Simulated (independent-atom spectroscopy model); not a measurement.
Simulated ion backscattering from a thin film (Rutherford cross sections with L'Ecuyer screening, mean atomic weights, no energy loss or resonances); ideal resolution, and atoms about as light as the ion give no peak. Conditions: 2 MeV ⁴He ions, scattering angle 150°.

Question: Which composition gives this spectrum?

```tsv
energy (keV)	relative intensity
1550	11.7
1827	100.0
```

In this model the signal per atom, relative to the largest, is 0.175 for the peak at 1550, 1.00 for the peak at 1827.

A. Ho₃Ni₂
B. Ho₂Ni₇
C. HoNi₃
D. HoNi

Answer: A. Assignments: 1550 Ni, 1827 Ho. Intensity over signal per atom gives Ni 11.7/0.175 ≈ 67, Ho 100.0/1.00 ≈ 100, in the ratio 2 : 3.
